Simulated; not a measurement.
Input:

Input:
```yaml
crystal:
  lattice:
    - [3.1897600653, 0.0, 0.0]
    - [-1.5948800326, 2.7624132485, 0.0]
    - [0.0, 0.0, 10.0445259102]
  atoms:
    - { symbol: Hg, position: [0.0, 0.0, 0.0] }
    - { symbol: Hg, position: [0.0, 0.0, 0.5] }
    - { symbol: Hg, position: [0.3333333333, 0.6666666667, 0.25] }
    - { symbol: Hg, position: [0.6666666667, 0.3333333333, 0.75] }
kpoints:
  mp_grid: { grid: [15, 15, 4] }
  band_path:
    path:
      - [[0.0, 0.0, 0.0], [0.5, 0.0, 0.0], [0.3333333333, 0.3333333333, 0.0], [0.0, 0.0, 0.0], [0.0, 0.0, 0.5], [0.5, 0.0, 0.5], [0.3333333333, 0.3333333333, 0.5], [0.0, 0.0, 0.5]]  # Γ-M-K-Γ-A-L-H-A
      - [[0.5, 0.0, 0.5], [0.5, 0.0, 0.0]]  # L-M
      - [[0.3333333333, 0.3333333333, 0.5], [0.3333333333, 0.3333333333, 0.0]]  # H-K
    npoints: 12
basis: { xc_grid: 2 }
hamiltonian:
  xc: lda
  pseudopotentials: { kind: paw }
scf:
  n_extra_bands: 8
  convergence: { dr2_threshold: 0.0000000001 }
  occupations: { method: gaussian, width: 0.1 }
checkpoint: { write: metal.run }
output:
  forces: true
  stress: true
  eigenvalues: true
  cutoff_correction: 700 eV
  dos:
    e_range: [-15.0, 12.0]
    de: 0.05
    nscf_kmesh: { grid: [22, 22, 7] }
    projected: { site_lists: { cell: [Hg] } }
```

Output (shortened):

```
Pseudopotential: Hg, paw, valence charge 20
Functional definition: SPW92
Crystal: 4 atoms, lattice volume = 88.507 Å³
Basis set: ecut = 420 eV, 1761 PW (Γ), exchange–correlation on 48×48×144 points (8 copies of the dense FFT grid, shifted against one another)
Bands: 48, of which v1, the nominal top of the filled ones, is band 40 counted from 1 (39 counted from 0)
Symmetry: 24 space group operations
Space group: P63/mmc (ITA 194), of the structure as read, at distance tolerance 4.5e-5 Å
k-points: 81 of 900
SCF iter   1: F=—  HF=-54089.613991 eV  |F-HF|=—  |Δ(HF+E_count)|=         —  Δρ=5.80e-3  dr2=1.45e-2  ethr=1.77e-3  ⟨swp⟩=6.9  Hψ=13565  notcnv=0  defer=31
preconditioner: auto → Kerker (q_TF=auto, 2.683 Å⁻¹)
SCF iter   2: F=—  HF=-54089.611744 eV  |F-HF|=—  |Δ(HF+E_count)|=   2.25e-3  Δρ=2.88e-3  dr2=2.46e-3  ethr=1.81e-5  ⟨swp⟩=2.3  Hψ=6259  notcnv=0  defer=43
SCF iter   3: F=—  HF=-54089.611084 eV  |F-HF|=—  |Δ(HF+E_count)|=   6.60e-4  Δρ=6.30e-4  dr2=1.01e-4  ethr=3.07e-6  ⟨swp⟩=2.1  Hψ=5375  notcnv=0  defer=43
SCF iter   4: F=—  HF=-54089.611089 eV  |F-HF|=—  |Δ(HF+E_count)|=   5.19e-6  Δρ=7.29e-5  dr2=5.92e-6  ethr=1.26e-7  ⟨swp⟩=1.7  Hψ=5437  notcnv=0  defer=43
SCF iter   5: F=—  HF=-54089.611094 eV  |F-HF|=—  |Δ(HF+E_count)|=   4.47e-6  Δρ=2.86e-5  dr2=7.34e-7  ethr=7.40e-9  ⟨swp⟩=2.4  Hψ=5883  notcnv=0  defer=43
SCF iter   6: F=—  HF=-54089.611094 eV  |F-HF|=—  |Δ(HF+E_count)|=   4.03e-8  Δρ=6.40e-6  dr2=3.68e-8  ethr=9.18e-10  ⟨swp⟩=2.7  Hψ=6521  notcnv=0  defer=43
SCF iter   7: F=—  HF=-54089.611094 eV  |F-HF|=—  |Δ(HF+E_count)|=   3.38e-9  Δρ=1.25e-6  dr2=1.18e-9  ethr=4.60e-11  ⟨swp⟩=2.2  Hψ=5682  notcnv=0  defer=43
SCF iter   8: F=-54089.611094 eV  HF=-54089.611094 eV  |F-HF|=2.18e-11  |Δ(HF+E_count)|=  8.73e-11  Δρ=2.11e-7  dr2=3.69e-11  ethr=1.00e-12  ⟨swp⟩=8.5  Hψ=15946  notcnv=0
SCF 1 converged in 8 iterations: F = -54089.611094 eV  dr2 = 3.69e-11
NSCF: frozen V_eff on 111 k-points
NSCF: frozen V_eff on 208 k-points
SCF converged after 8 iterations
Free energy (F): -54089.611094 eV
Harris-Foulkes:  -54089.611094 eV  (|F-HF|=2.18e-11)
Internal energy: -54089.603579 eV  (E = F + TS)
E sigma→0 (E₀):  -54089.607336 eV
Entropy (-TS):   -0.007514 eV (-1.879 meV/atom)
Estimated correction to a cutoff of 700 eV: -0.007065 eV
Fermi energy:    15.647745 eV
--- Per-component energies (eV) ---
  E_band       = -1481.810654
  E_kinetic    = 2421.206845
  E_local      = -9590.734896  (includes V_loc(G=0)·N_el)
  E_nonlocal   = 320.701912
  E_hartree    = 4105.981784
  E_xc         = -878.214754
  E_vxc        = -1051.064930  (∫ρ·V_xc dr)
  E_paw        = -38621.706455  (= ΣΔE_a)
  E_vpaw       = -1793.886773  (= ΣTr[D̂ρ^β])
  E_aug_tail   = 0.003396  (compensation charges beyond the density's cutoff)
  E_ewald      = -11849.145781
  E_core_change = 2.304371  (= ΣΔE_core)
  E_smearing   = -0.007514  (= −TS)
  E_closure    = 0.000000  (closes the sum)
  Σ components = -54089.611094   (vs F -54089.611094, Δ=0.00e0)
  [band-id]    e_kinetic+e_local+e_nonlocal+2·e_hartree+e_vxc+e_vpaw+e_augmentation_tail = -1481.810880   (vs E_band -1481.810654, Δ=-2.25e-4)
--- Forces (eV/Å), atoms counted from 1 ---
  atom   1  Hg     0.00000000     0.00000000     0.00000000
  atom   2  Hg     0.00000000     0.00000000     0.00000000
  atom   3  Hg     0.00000000     0.00000000     0.00000000
  atom   4  Hg     0.00000000     0.00000000     0.00000000
  max |Σ_I F_I| component: 4.63e-18 eV/Å
--- Stress (GPa, compression-positive) ---
        0.000852       0.000000       0.000000
        0.000000       0.000852       0.000000
        0.000000       0.000000       0.001940
  P = ⅓ Tr σ = 0.0012 GPa (0.012 kbar)
--- Band table (eV; the first three rows and the last of 81) ---
  k-point 0: bands = ["-99.2772", "-99.2772", "-99.2622", "-99.2621", "-47.5925", "-47.5705", "-47.5581", "-47.5515", "-47.5515", "-47.5501", "-47.5501", "-47.5360", "-47.5340", "-47.5340", "-47.5325", "-47.5325", "6.1205", "7.4497", "7.4642", "7.4669", …
  k-point 1: bands = ["-99.2772", "-99.2772", "-99.2622", "-99.2622", "-47.5905", "-47.5766", "-47.5521", "-47.5513", "-47.5513", "-47.5503", "-47.5503", "-47.5381", "-47.5338", "-47.5338", "-47.5327", "-47.5327", "6.2348", "7.0444", "7.4879", "7.5747", …
  k-point 2: bands = ["-99.2772", "-99.2772", "-99.2622", "-99.2622", "-47.5847", "-47.5847", "-47.5508", "-47.5508", "-47.5508", "-47.5508", "-47.5439", "-47.5439", "-47.5332", "-47.5332", "-47.5332", "-47.5332", "6.5644", "6.5644", "7.5394", "7.5394", …
  k-point 80: bands = ["-99.2762", "-99.2762", "-99.2612", "-99.2612", "-47.5777", "-47.5777", "-47.5767", "-47.5767", "-47.5705", "-47.5705", "-47.5561", "-47.5561", "-47.5491", "-47.5491", "-47.5479", "-47.5479", "7.8765", "7.8765", "8.0921", "8.0921", …
```

Cost: roughly 60 core-seconds on shared cores.

Space group P6_3/mmc (dhcp (α-La type)). The first step of the workflow began from a Materials Project structure, measured or hypothetical; the Crystallography Open Database copy checked does not list it. It is not the usual solid phase (space group No. 166). The LDA relaxation kept the symmetry of its start; its stability against distortions is not shown here. The substance is a gas or liquid at ambient conditions. Scalar-relativistic: spin–orbit coupling is off unless named, which matters more the heavier the elements.

Potentials: the later of the program's two PAW sets.

The program is a plane-wave DFT code.
